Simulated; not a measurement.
# How far is this Ge8Mo3W from the hull?

The calculation used an electronic-structure code, DFT PBE, scalar-relativistic, plane waves, PAW. All cells share a 420 eV cutoff and Γ-centred k meshes spaced at most about 0.3 Å⁻¹ (about 0.25 or finer for metals, 2π included). No spin polarisation.

Energies over the elements count from the elements' standard structures at the same level, with no fitted energy shifts.

All energies are static (0 K, no zero-point motion). These runs have no spin–orbit coupling, which can matter for W.

The competitors are the elements and 6 reference phases of this chemical system (from databases or known types: Ge2Mo, Ge2W, Ge3Mo5, Ge3W5, GeMo3, MoW), relaxed at the same level; other known phases may be missing.

The candidate was reached from: Mo/W ordered on a cell of Ge2W.

```
Ge Mo W
1.0
     2.36075   -4.14283    0.00000
     2.36075    4.14283    0.00000
     0.00000    0.00000    9.44263
Ge Mo W
8 3 1
Cartesian
  2.3607 -1.3425 7.0861
  2.3607 2.8011 4.7213
  2.3607 -1.3425 2.3566
  2.3607 2.8032 0.0000
  2.3607 1.3425 7.0861
  2.3607 -2.8011 4.7213
  2.3607 1.3425 2.3566
  2.3607 -2.8032 0.0000
  0.0000 0.0000 7.0850
  0.0000 0.0000 2.3576
  2.3607 0.0000 0.0000
  2.3607 0.0000 4.7213
```

The lowest competing mixture at this composition:

```json
{"phase": "Ge", "space group": "-", "source": "element", "share of atoms": "0.1667", "ΔE_f (eV/atom)": "-0.0032"}
{"phase": "W", "space group": "-", "source": "element", "share of atoms": "0.0833", "ΔE_f (eV/atom)": "0.000"}
{"phase": "Ge2Mo", "space group": "Pnma (No. 62)", "source": "Materials Project", "share of atoms": "0.7500", "ΔE_f (eV/atom)": "-0.162"}
```

The lowest database cell of Ge (-0.0032) lies slightly below the reference, hence the non-zero entry.

Problem. What are the hull's energy here, the candidate's formation energy and its margin?

Solution. The hull lies at -0.122 eV/atom, the weighted sum of the last column. The candidate has -0.088 eV/atom, which is 34 meV/atom above it. The candidate matches no cell in the subsets of the Crystallography Open Database and the Materials Project at hand. That margin is within the range where metastable phases are often made. Whether it is a true minimum wasn't tested by phonons.
